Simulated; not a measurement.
## Calculated with an electronic-structure code: CsAuSe, vacancy hop by nudged elastic band

Run with:

```bash
dft run input.yaml --threads 4 --pin off --max-ram 8192MiB --backend cpu --events-out ev --progress --plain --runs-dir out
```

Input:

```yaml
crystal:
  lattice:
    - [7.158224, 8.616844, 0.0]
    - [7.158224, -8.616844, 0.0]
    - [0.0, 0.0, -6.855511]
  atoms:
    - { symbol: Cs, position: [0.18593542, 0.31549935, 0.74692262] }
    - { symbol: Cs, position: [0.30971273, 0.18839787, 0.24683903] }
    - { symbol: Au, position: [0.00187778, 0.00047775, 0.00062214] }
    - { symbol: Au, position: [-0.00126063, 0.00220661, 0.50155204] }
    - { symbol: Se, position: [0.40548155, 0.09700634, 0.74771808] }
    - { symbol: Se, position: [0.1011106, 0.40147714, 0.25279301] }
    - { symbol: Cs, position: [0.18464051, 0.81710528, 0.75587983] }
    - { symbol: Cs, position: [0.31181289, 0.68586299, 0.25153141] }
    - { symbol: Au, position: [0.00041705, 0.50312556, -0.00176315] }
    - { symbol: Au, position: [0.0016969, 0.50277524, 0.49847993] }
    - { symbol: Se, position: [0.40252684, 0.59906706, 0.75359138] }
    - { symbol: Se, position: [0.09882049, 0.90235049, 0.24882321] }
    - { symbol: Cs, position: [0.81610849, 0.18650051, 0.24725094] }
    - { symbol: Au, position: [0.49708617, -0.00169945, -0.00030873] }
    - { symbol: Au, position: [0.49869351, -0.00059157, 0.50031215] }
    - { symbol: Se, position: [0.90202554, 0.09839698, 0.74807723] }
    - { symbol: Se, position: [0.59701964, 0.40204621, 0.25033542] }
    - { symbol: Cs, position: [0.68601083, 0.81473583, 0.74733858] }
    - { symbol: Cs, position: [0.81878824, 0.68636432, 0.24472672] }
    - { symbol: Au, position: [0.49825378, 0.49788418, 0.00382336] }
    - { symbol: Au, position: [0.5014506, 0.50104592, 0.49842726] }
    - { symbol: Se, position: [0.90439516, 0.59902636, 0.75366629] }
    - { symbol: Se, position: [0.60044962, 0.90334945, 0.24662777] }
kpoints:
  mp_grid: { grid: [2, 2, 2] }
magnetization:
  spin_polarized: false
scf:
  occupations: { method: gaussian, width: 0.1 }
hamiltonian:
  pseudopotentials: { kind: paw }
  xc: pbe
basis:
  ecutwfc: 420
neb:
  images: 5
  relax_end_points: true
  climbing: true
  f_tol: 0.1
  max_iterations: 40
  order_check: false
  final_atoms:
    - { symbol: Cs, position: [0.18593542, 0.31549935, 0.74692262] }
    - { symbol: Cs, position: [0.30971273, 0.18839787, 0.24683903] }
    - { symbol: Au, position: [0.00187778, 0.00047775, 0.00062214] }
    - { symbol: Au, position: [-0.00126063, 0.00220661, 0.50155204] }
    - { symbol: Se, position: [0.40548155, 0.09700634, 0.74771808] }
    - { symbol: Se, position: [0.1011106, 0.40147714, 0.25279301] }
    - { symbol: Cs, position: [0.18464051, 0.81710528, 0.75587983] }
    - { symbol: Cs, position: [0.31181289, 0.68586299, 0.25153141] }
    - { symbol: Au, position: [0.00041705, 0.50312556, -0.00176315] }
    - { symbol: Au, position: [0.0016969, 0.50277524, 0.49847993] }
    - { symbol: Se, position: [0.40252684, 0.59906706, 0.75359138] }
    - { symbol: Se, position: [0.09882049, 0.90235049, 0.24882321] }
    - { symbol: Cs, position: [0.68402053, 0.31410424, -0.25238794] }
    - { symbol: Au, position: [0.49708617, -0.00169945, -0.00030873] }
    - { symbol: Au, position: [0.49869351, -0.00059157, 0.50031215] }
    - { symbol: Se, position: [0.90202554, 0.09839698, 0.74807723] }
    - { symbol: Se, position: [0.59701964, 0.40204621, 0.25033542] }
    - { symbol: Cs, position: [0.68601083, 0.81473583, 0.74733858] }
    - { symbol: Cs, position: [0.81878824, 0.68636432, 0.24472672] }
    - { symbol: Au, position: [0.49825378, 0.49788418, 0.00382336] }
    - { symbol: Au, position: [0.5014506, 0.50104592, 0.49842726] }
    - { symbol: Se, position: [0.90439516, 0.59902636, 0.75366629] }
    - { symbol: Se, position: [0.60044962, 0.90334945, 0.24662777] }
```

Origin of the cell: a database entry, scaled a little.

The cell is 2×2×1 cells of CsAuSe with one Cs taken out; atom 13 (Cs) hops into the empty site, 4.09 Å away before the end points are relaxed. All atoms were shaken by about 0.02 Å first.

Output (shortened):

```
Warning: neb: disabling space-group detection — the band's intermediate images generally break the endpoint symmetry, so no spatial operation reduces the k-mesh or symmetrises the density, ex […]
Pseudopotentials: kind: paw
Pseudopotential: Cs, paw, valence charge 9, recommended cutoff 420 eV (normal), Cs.paw
Pseudopotential: Au, paw, valence charge 19, recommended cutoff 420 eV (normal), Au.paw
Pseudopotential: Se, paw, valence charge 16, recommended cutoff 420 eV (normal), Se.paw
Functional definition: PBE
  exchange = pbe_x(kappa = kappa, mu = beta*pi^2/3)
  correlation = pbe_c(beta = beta)
parallel-image band execution: 2 concurrent image workers
NEB image 0
Crystal: 23 atoms, lattice volume = 845.714 Å³
Basis set: ecut = 420 eV, 16545 PW (Γ), exchange–correlation on 150×150×96 points (8 copies of the dense FFT grid, shifted against one another)
[… 9 lines left out …]
Initial density: superposition of atomic densities (neutral atoms: chi_scale 0, normalization atom), corrected by the library's trained network
Functional: x = pbe(κ = 0.804, μ = 0.219515), c = pbe(β = 0.066725)
SCF iter   1: F=—  HF=-188658.479370 eV  Δρ=2.79e-3  dr2=1.74e-1  defer=11
SCF iter   2: F=—  HF=-188658.475072 eV  Δρ=1.91e-3  dr2=9.89e-2  defer=32
SCF iter   3: F=—  HF=-188658.464102 eV  Δρ=7.19e-4  dr2=1.12e-2  defer=32
[… 6 lines left out …]
SCF iter  10: F=—  HF=-188658.461274 eV  Δρ=7.98e-6  dr2=1.21e-6  defer=17
SCF iter  11: F=—  HF=-188658.461274 eV  Δρ=3.94e-6  dr2=2.46e-7  defer=17
SCF iter  12: F=-188658.461274 eV  HF=-188658.461274 eV  Δρ=1.70e-6  dr2=4.88e-8
NEB iter   1: max|band force component| = 7.133e-1 eV/Å  barrier→ = 0.4683 eV  barrier← = 0.4684 eV  Δτ_max = 0.1952 Å  (83 SCF iters)
NEB iter   2: max|band force component| = 1.023e-1 eV/Å  barrier→ = 0.2689 eV  barrier← = 0.2691 eV  CI = image 3  Δτ_max = 0.1038 Å  (57 SCF iters)
NEB iter   3: max|band force component| = 4.527e-2 eV/Å  barrier→ = 0.2330 eV  barrier← = 0.2332 eV  CI = image 3  Δτ_max = 0.0961 Å  (52 SCF iters)
NEB iter   4: max|band force component| = 2.259e-1 eV/Å  barrier→ = 0.2243 eV  barrier← = 0.2245 eV  CI = image 3  Δτ_max = 0.0960 Å  (10 SCF iters)
NEB iter   5: max|band force component| = 2.696e-2 eV/Å  barrier→ = 0.2234 eV  barrier← = 0.2235 eV  CI = image 3  Δτ_max = 0.0000 Å  (52 SCF iters)
--- NEB band (7 images, 5 band iterations, 254 SCF iterations, 71 more in tests of the images' electronic states and relaxations of end points) ---
  forward barrier  = 0.223351 eV
  backward barrier = 0.223528 eV
  lagrangian_above_aufbau_ev (what the smearing adds, to first order; not taken off the barriers): saddle image -0.027176 eV, end points -0.028893 and -0.028955 eV
  climbing image's point = of an order that was not read
  energies are F+E_penalty+E_count in eV, relative to image 0
  image     s (Å)  Δ vs image 0  max|band force component| (eV/Å)
      0    0.0000      0.000000                                 —
      1    0.7429      0.040885                          1.966e-2
      2    1.4855      0.156188                          2.696e-2
  *   3    2.2281      0.223351                          2.013e-2
      4    2.9716      0.156089                          2.652e-2
      5    3.7153      0.040702                          2.021e-2
      6    4.4593     -0.000176                                 —
```

The converged band:

```
image  path over all atoms (Å)  ΔF (eV)  Cs x     y  z (Å)
    0                     0.00    0.000  7.16  5.18  -1.71
    1                     0.74    0.041  7.16  5.06  -1.22
    2                     1.49    0.156  7.17  4.73  -0.61
    3                     2.23    0.223  7.17  4.30   0.00
    4                     2.97    0.156  7.17  3.88   0.61
    5                     3.72    0.041  7.17  3.55   1.22
    6                     4.46    0.000  7.17  3.44   1.71
```

Highest image (3), forces in eV/Å:

```xyz
23
Lattice="7.158 8.617 0.000 7.158 -8.617 0.000 0.000 0.000 -6.856" Properties=species:S:1:pos:R:3:forces:R:3 pbc="T T T" image=3
Cs    3.589   -1.127   -5.134   -0.003    0.000    0.000
Cs    3.583    1.120   -1.717    0.003    0.001    0.000
Au    0.008   -0.005    0.258    0.000   -0.005   -0.020
Au    0.007    0.060   -3.098    0.000   -0.002    0.011
Se    3.663    2.584   -5.142   -0.002    0.000    0.000
Se    3.509   -2.591   -1.709    0.002    0.000    0.000
Cs    7.168   -5.462   -5.001    0.000    0.012    0.005
Cs    7.163   -3.161   -1.851    0.000   -0.012   -0.005
Au    3.645   -4.312    0.002   -0.003    0.000    0.000
Au    3.493   -4.312   -3.426    0.003    0.000    0.000
Se    7.170   -1.801   -5.447    0.000    0.016    0.002
Se    7.161   -6.823   -1.405    0.000   -0.016   -0.002
Cs    7.166    4.305    0.002    0.000    0.000    0.000
Au    3.528    4.305    0.002    0.003    0.000    0.000
Au    3.680    4.305   -3.426   -0.003    0.000    0.000
Se    7.169    6.982   -4.801    0.000    0.000    0.002
Se    7.161    1.628   -2.051    0.000    0.000   -0.002
Cs   10.749   -1.127   -5.134    0.003    0.000    0.000
Cs   10.740    1.120   -1.717   -0.003    0.001    0.000
Au    7.165   -0.001   -0.255    0.000    0.005    0.020
Au    7.166   -0.066   -3.755    0.000    0.002   -0.011
Se   10.673    2.584   -5.142    0.002    0.000    0.000
Se   10.816   -2.591   -1.709   -0.002    0.000    0.000
```

Barrier of this path: 0.22 eV forwards, 0.22 eV backwards, after 5 band iterations.

Caveats: no moments, though an odd count or open d shells may carry them; no spin-orbit coupling, though heavy elements are present; the k mesh is coarse if the cell is a metal; a small cell with a neutral vacancy and no spin, whose shape can make like sites unlike; the cell is held at a rescaled volume, and strain moves barriers; the hop was drawn among near neighbours and need not be the easiest path; few images and a loose tolerance, and neither the top nor the ends were tested for their order.

Time: 17 min on 4 threads of Arm Neoverse V2 (shared host), peak memory 6.4 GiB, from the program's own first density.
